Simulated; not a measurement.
Input:

Input:
```yaml
crystal:
  lattice:
    - [0.0, 1.9854894873, 1.9854894873]
    - [1.9854894873, 0.0, 1.9854894873]
    - [1.9854894873, 1.9854894873, 0.0]
  atoms:
    - { symbol: Al, position: [0.0, 0.0, 0.0] }
kpoints:
  mp_grid: { grid: [18, 18, 18] }
hamiltonian:
  xc: r2scan
  dispersion: d4
  pseudopotentials: { paw: { folder: ./paw }, kind: paw }
scf:
  occupations: { method: gaussian, width: 0.1 }
relax:
  f_tol: 0.01
  max_steps: 60
  cell: { stress_tol: 0.015 }
output: { eigenvalues: true }
```

Output (shortened):

```
Pseudopotential: Al, paw, valence charge 3
Functional definition: r2SCAN
Crystal: 1 atoms, lattice volume = 15.654 Å³
Basis set: ecut = 500 eV, 411 PW (Γ), exchange–correlation on 96×96×96 points (64 copies of the dense FFT grid, shifted against one another)
Bands: 6, of which v1, the nominal top of the filled ones, is band 2 counted from 1 (1 counted from 0)
Symmetry: 48 space group operations
Space group: Fm-3m (ITA 225), of the structure as read, at distance tolerance 2.5e-5 Å
k-points: 195 of 5832
SCF iter   1: F=—  HF=-540.518591 eV  |F-HF|=—  |Δ(HF+E_count)|=         —  Δρ=2.63e-2  dr2=1.12e-1  dr2_τ=4.67e-3  ethr=3.10e-3  ⟨swp⟩=4.2  Hψ=9893  notcnv=0
preconditioner: auto → none
SCF iter   2: F=—  HF=-540.530749 eV  |F-HF|=—  |Δ(HF+E_count)|=   1.22e-2  Δρ=1.38e-2  dr2=3.07e-2  dr2_τ=1.32e-4  ethr=3.10e-3  ⟨swp⟩=2.0  Hψ=3231  notcnv=0  defer=80
SCF iter   3: F=—  HF=-540.534875 eV  |F-HF|=—  |Δ(HF+E_count)|=   4.13e-3  Δρ=6.85e-4  dr2=7.13e-5  dr2_τ=4.17e-7  ethr=1.02e-3  ⟨swp⟩=2.1  Hψ=1882  notcnv=0  defer=94
SCF iter   4: F=—  HF=-540.534863 eV  |F-HF|=—  |Δ(HF+E_count)|=   1.20e-5  Δρ=1.11e-4  dr2=1.13e-6  dr2_τ=3.27e-8  ethr=2.38e-6  ⟨swp⟩=1.7  Hψ=1297  notcnv=0  defer=94
SCF iter   5: F=-540.534864 eV  HF=-540.534864 eV  |F-HF|=4.67e-9  |Δ(HF+E_count)|=   1.31e-6  Δρ=1.74e-5  dr2=4.57e-8  dr2_τ=2.53e-10  ethr=3.33e-9  ⟨swp⟩=6.7  Hψ=6320  notcnv=0
SCF 1 converged in 5 iterations: F = -540.534864 eV  dr2 = 4.57e-8
relax step   1: F+E_penalty+E_count = -540.53486390 eV  Δ(F+E_penalty+E_count) = +0.000e0 eV  max|allowed force component| = 0.000e0 eV/Å  Δτ_max = 0.0000 Å  P = +0.282 GPa  Ω = 15.654 Å³  (5 SCF iters, dr2 threshold 1.00e-7 eV, accepted)
Crystal: 1 atoms, lattice volume = 15.705 Å³
iter 1 solved again at ethr=3.62e-8 eV; its pass at ethr=3.10e-3 eV (dr2=1.09e-6 eV) is discarded
SCF iter   1: F=—  HF=-540.534903 eV  |F-HF|=—  |Δ(HF+E_count)|=         —  Δρ=8.59e-5  dr2=1.16e-6  dr2_τ=8.77e-7  ethr=3.62e-8  ⟨swp⟩=2.1  Hψ=11050  notcnv=0
preconditioner: auto → none
SCF iter   2: F=—  HF=-540.534902 eV  |F-HF|=—  |Δ(HF+E_count)|=   1.89e-7  Δρ=5.26e-5  dr2=4.39e-7  dr2_τ=2.93e-9  ethr=3.62e-8  ⟨swp⟩=2.0  Hψ=1459  notcnv=0
SCF iter   3: F=-540.534902 eV  HF=-540.534902 eV  |F-HF|=3.93e-10  |Δ(HF+E_count)|=   3.08e-7  Δρ=9.61e-6  dr2=1.33e-8  dr2_τ=1.73e-10  ethr=3.33e-9  ⟨swp⟩=2.8  Hψ=3620  notcnv=0
SCF 2 converged in 3 iterations: F = -540.534902 eV  dr2 = 1.33e-8
relax step   2: F+E_penalty+E_count = -540.53490210 eV  Δ(F+E_penalty+E_count) = -3.820e-5 eV  max|allowed force component| = 0.000e0 eV/Å  Δτ_max = 0.0000 Å  P = -0.031 GPa  Ω = 15.705 Å³  energy of the carried Pulay correction = -1.663e-6 eV  (3 SCF iters, …
Crystal: 1 atoms, lattice volume = 15.700 Å³
iter 1 solved again at ethr=1.32e-9 eV; its pass at ethr=3.10e-3 eV (dr2=3.96e-8 eV) is discarded
SCF iter   1: F=—  HF=-540.534903 eV  |F-HF|=—  |Δ(HF+E_count)|=         —  Δρ=1.62e-5  dr2=4.11e-8  dr2_τ=8.98e-9  ethr=1.32e-9  ⟨swp⟩=1.0  Hψ=10500  notcnv=0
preconditioner: auto → none
SCF iter   2: F=—  HF=-540.534903 eV  |F-HF|=—  |Δ(HF+E_count)|=   2.95e-8  Δρ=9.10e-6  dr2=1.27e-8  dr2_τ=4.67e-11  ethr=1.32e-9  ⟨swp⟩=2.0  Hψ=1459  notcnv=0
SCF iter   3: F=-540.534903 eV  HF=-540.534903 eV  |F-HF|=1.66e-11  |Δ(HF+E_count)|=   5.13e-9  Δρ=1.12e-6  dr2=1.85e-10  dr2_τ=2.25e-12  ethr=7.91e-11  ⟨swp⟩=3.0  Hψ=3509  notcnv=0
SCF 3 converged in 3 iterations: F = -540.534903 eV  dr2 = 1.85e-10
relax step   3: F+E_penalty+E_count = -540.53490275 eV  Δ(F+E_penalty+E_count) = -6.517e-7 eV  max|allowed force component| = 0.000e0 eV/Å  Δτ_max = 0.0000 Å  P =  0.000 GPa  Ω = 15.700 Å³  energy of the carried Pulay correction = -1.499e-6 eV  (3 SCF iters, …
Crystal: 1 atoms, lattice volume = 15.700 Å³
iter 1 solved again at ethr=5.51e-10 eV; its pass at ethr=3.10e-3 eV (dr2=1.65e-8 eV) is discarded
SCF iter   1: F=—  HF=-540.534904 eV  |F-HF|=—  |Δ(HF+E_count)|=         —  Δρ=1.31e-6  dr2=1.90e-10  dr2_τ=1.39e-11  ethr=5.51e-10  ⟨swp⟩=3.3  Hψ=14031  notcnv=0
preconditioner: auto → none
SCF iter   2: F=—  HF=-540.534904 eV  |F-HF|=—  |Δ(HF+E_count)|=  1.28e-10  Δρ=6.59e-7  dr2=4.71e-11  dr2_τ=2.81e-13  ethr=6.34e-12  ⟨swp⟩=1.2  Hψ=1210  notcnv=0
SCF iter   3: F=-540.534904 eV  HF=-540.534904 eV  |F-HF|=1.14e-13  |Δ(HF+E_count)|=  3.21e-11  Δρ=1.26e-8  dr2=1.67e-14  dr2_τ=2.26e-15  ethr=1.00e-12  ⟨swp⟩=3.2  Hψ=4310  notcnv=0
SCF 4 converged in 3 iterations: F = -540.534904 eV  dr2 = 1.67e-14
relax step   4: F+E_penalty+E_count = -540.53490415 eV  Δ(F+E_penalty+E_count) = -1.400e-6 eV  max|allowed force component| = 0.000e0 eV/Å  Δτ_max = 0.0000 Å  P =  0.000 GPa  Ω = 15.700 Å³  stress off target by 2.63e-4 GPa  SCF on the basis re-selected at …
basis re-selected at this cell: Δ(F+E_penalty+E_count) = -1.400e-6 eV, ΔP =  0.000 GPa vs the last step
SCF converged after 3 iterations
Stability not checked: this state was not tested for a lower state beside it, because too few of the mixer's solves of this state at the end of the SCF gave a …
Free energy (F): -540.534904 eV
Harris-Foulkes:  -540.534904 eV  (|F-HF|=1.14e-13)
Internal energy: -540.532457 eV  (E = F + TS)
E sigma→0 (E₀):  -540.533681 eV
Entropy (-TS):   -0.002447 eV (-2.447 meV/atom)
Fermi energy:    8.491962 eV
--- Per-component energies (eV) ---
  E_band       = 10.896507
  E_kinetic    = 23.435367
  E_local      = 11.574304  (includes V_loc(G=0)·N_el)
  E_nonlocal   = 9.444305
  E_hartree    = 0.126578
  E_xc         = -35.276811
  E_vxc        = -31.722564  (∫ρ·V_xc dr)
  E_paw        = -474.909632  (= ΣΔE_a)
  E_vpaw       = -3.315183  (= ΣTr[D̂ρ^β])
  E_aug_tail   = 0.000000  (compensation charges beyond the density's cutoff)
  E_vtau       = 1.227121  (kinetic-family band-sum trace: ∫τ·v_τ [+ j·A + Jᵃ·Aᵃ] dr)
  E_ewald      = -74.742616
  E_disp       = -0.123846  (pairwise vdW)
  E_core_change = -0.060108  (= ΣΔE_core)
  E_smearing   = -0.002447  (= −TS)
  E_closure    = 0.000000  (closes the sum)
  Σ components = -540.534904   (vs F -540.534904, Δ=0.00e0)
  [band-id]    e_kinetic+e_local+e_nonlocal+2·e_hartree+e_vxc+e_vpaw+e_augmentation_tail+e_vtau = 10.896507   (vs E_band 10.896507, Δ=3.18e-8)
--- Forces (eV/Å), atoms counted from 1 ---
  atom   1  Al     0.00000000     0.00000000     0.00000000
  max |Σ_I F_I| component: 0.0 eV/Å
--- Stress (GPa, compression-positive) ---
       -0.000263       0.000000       0.000000
        0.000000      -0.000263       0.000000
        0.000000       0.000000      -0.000263
  P = ⅓ Tr σ = -0.0003 GPa (-0.003 kbar)
--- Band table (eV; the first three rows and the last of 195) ---
  k-point 0: bands = ["-3.7006", "22.0359", "22.0359", "22.0359", "24.4282", "24.4282"]
  k-point 1: bands = ["-3.6087", "20.5403", "21.8004", "21.8004", "24.8097", "24.8097"]
  k-point 2: bands = ["-3.3334", "18.1623", "21.3444", "21.3444", "24.7995", "25.6850"]
  k-point 194: bands = ["7.0004", "8.0116", "8.3124", "10.4668", "24.2401", "26.1304"]
--- Relaxed structure (3 steps of the walk, 3 accepted, 1 SCFs on fresh bases) ---
  F+E_penalty+E_count = -540.53490415 eV   max|allowed force component| = 0.000e0 eV/Å   (the final SCF, on the basis selected at the relaxed cell)
  cell:  # Å, volume = 15.7003 Å³
    - [0.0, 1.9874321032504618, 1.9874321032504618]
    - [1.9874321032504618, 0.0, 1.9874321032504618]
    - [1.9874321032504618, 1.9874321032504618, 0.0]
  atoms:
    - { symbol: Al, position: [0.0, 0.0, 0.0] }
```

Cost: about 12 core-seconds (a rough figure) on shared cores.

The cell was relaxed with r²SCAN+D4 under the symmetry of its start. The pairwise dispersion correction was not fitted to metals.

Potentials: the earlier of the program's two PAW sets. The files were generated under PBE; for other functionals the program regenerates the frozen cores, and for LDA and PBEsol the local potential too.

The program is a plane-wave DFT code.
